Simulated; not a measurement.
Input for the program (plane-wave DFT, PAW):

```yaml
crystal:
  lattice:
    - [-1.6854870173, 1.6842636697, 2.4722409754]
    - [1.7105310073, -1.6589191518, 2.4720437064]
    - [1.7093236833, 1.6827558178, -2.4556046264]
  atoms:
    - { symbol: Zr, position: [-0.0214662864, -0.0058905973, -0.0115486998] }
    - { symbol: H, position: [0.7714662864, 0.2558905973, 0.5115486998] }
basis:
  ecutwfc: 420
kpoints:
  mp_grid: { grid: [14, 14, 16] }
hamiltonian:
  xc: pbe
scf:
  occupations: { method: gaussian, width: 0.1 }
output:
  forces: true
  stress: true
  eigenvalues: true
```

It can be run as
```bash
dft run input.yaml --threads 1 --pin off --backend cpu --events-out ev --progress --plain --runs-dir out  # memory cap (--max-ram) not shown
```

Method: DFT PBE, scalar-relativistic, plane waves, PAW.

Abridged output:

```
Pseudopotentials: kind: paw
Pseudopotential: Zr, paw, valence charge 12, recommended cutoff 420 eV (normal)
Pseudopotential: H, paw, valence charge 1, recommended cutoff 420 eV (normal)
Functional definition: PBE
Crystal: 2 atoms, lattice volume = 28.463 Å³
Basis set: ecut = 420 eV, 541 PW (Γ), exchange–correlation on 48×48×48 points (8 copies of the dense FFT grid, shifted against one another)
Bands: 11, of which v1, the nominal top of the filled ones, is band 7 counted from 1 (6 counted from 0)
Symmetry: 1 space group operations
Space group: P1 (ITA 1), of the structure as read, at distance tolerance 3.1e-5 Å
k-points: 1572 of 3136 (time reversal used)
Initial density: superposition of atomic densities (neutral atoms: chi_scale 0, normalization atom), corrected by the library's trained network
Initial wavefunctions: pseudopotential atomic-orbital guess
Functional: x = pbe(κ = 0.804, μ = 0.21951497), c = pbe(β = 0.06672455)
SCF iter   1: F=—  HF=-4200.321399 eV  |F-HF|=—  |Δ(HF+E_count)|=         —  Δρ=4.52e-3  dr2=5.63e-3  ethr=1.77e-3  ⟨swp⟩=5.0  Hψ=92412  notcnv=0
SCF iter   2: F=—  HF=-4200.320526 eV  |F-HF|=—  |Δ(HF+E_count)|=   8.72e-4  Δρ=2.84e-3  dr2=2.44e-3  ethr=4.33e-5  ⟨swp⟩=1.0  Hψ=29881  notcnv=0
SCF iter   3: F=—  HF=-4200.320153 eV  |F-HF|=—  |Δ(HF+E_count)|=   3.73e-4  Δρ=7.10e-4  dr2=1.26e-4  ethr=1.88e-5  ⟨swp⟩=2.0  Hψ=20906  notcnv=0
SCF iter   4: F=—  HF=-4200.320108 eV  |F-HF|=—  |Δ(HF+E_count)|=   4.54e-5  Δρ=2.09e-4  dr2=7.61e-6  ethr=9.66e-7  ⟨swp⟩=2.4  Hψ=23408  notcnv=0
SCF iter   5: F=—  HF=-4200.320110 eV  |F-HF|=—  |Δ(HF+E_count)|=   1.92e-6  Δρ=7.93e-5  dr2=1.76e-6  ethr=5.85e-8  ⟨swp⟩=2.0  Hψ=20959  notcnv=0
SCF iter   6: F=—  HF=-4200.320109 eV  |F-HF|=—  |Δ(HF+E_count)|=   6.85e-7  Δρ=2.27e-5  dr2=1.43e-7  ethr=1.36e-8  ⟨swp⟩=2.0  Hψ=18817  notcnv=0
SCF iter   7: F=-4200.320109 eV  HF=-4200.320109 eV  |F-HF|=3.37e-9  |Δ(HF+E_count)|=   6.01e-8  Δρ=4.17e-6  dr2=4.99e-9  ethr=7.69e-10  ⟨swp⟩=4.6  Hψ=55995  notcnv=0
SCF 1 converged in 7 iterations: F = -4200.320109 eV  dr2 = 4.99e-9
SCF converged after 7 iterations
Free energy (F): -4200.320109 eV
Harris-Foulkes:  -4200.320109 eV  (|F-HF|=3.37e-9)
Internal energy: -4200.312069 eV  (E = F + TS)
E sigma→0 (E₀):  -4200.316089 eV
Entropy (-TS):   -0.008040 eV (-4.020 meV/atom)
Fermi energy:    11.350931 eV
--- Per-component energies (eV) ---
  E_band       = -126.564711
  E_kinetic    = 344.587813
  E_local      = -700.916922  (includes V_loc(G=0)·N_el)
  E_nonlocal   = 80.481757
  E_hartree    = 215.917031
  E_xc         = -170.220626
  E_vxc        = -201.970467  (∫ρ·V_xc dr)
  E_paw        = -2954.181137  (= ΣΔE_a)
  E_vpaw       = -80.579241  (= ΣTr[D̂ρ^β])
  E_aug_tail   = -0.001199  (compensation charges beyond the density's cutoff)
  E_ewald      = -1015.978785
  E_smearing   = -0.008040  (= −TS)
--- Forces (eV/Å), atoms counted from 1 ---
  atom   1  Zr    -0.10727137     0.32322792     0.20234629
  atom   2  H      0.10727370    -0.32323092    -0.20234442
--- Stress (GPa, compression-positive) ---
       -5.580892       0.126902      -1.218396
        0.126902      -5.474274      -2.413274
       -1.218396      -2.413274      -5.536970
  P = ⅓ Tr σ = -5.5307 GPa (-55.307 kbar)
--- Band table (eV; the first three rows and the last of 1572) ---
  k-point 0: bands = ["-37.6748", "-15.4208", "-15.4086", "-15.3916", "3.6919", "11.7052", "11.9000", "12.0633", "13.8738", "14.2473", "15.2824"]
  k-point 1: bands = ["-37.6716", "-15.4351", "-15.4166", "-15.4058", "3.8009", "11.5362", "11.8495", "12.1064", "13.8240", "14.1763", "15.7274"]
  k-point 2: bands = ["-37.6624", "-15.4895", "-15.4364", "-15.4341", "4.1115", "10.8898", "12.0873", "12.3063", "13.4482", "14.2187", "16.7455"]
  k-point 1571: bands = ["-37.5959", "-15.9288", "-15.5910", "-15.5576", "6.0842", "8.8711", "11.5587", "15.4623", "15.6058", "15.7098", "19.1773"]
```

The calculation finished and met its thresholds.

Time and hardware: the PBE single point behind this (2 atoms in its input) took 31 s of wall time on one thread (processor not recorded). The program was a development build.
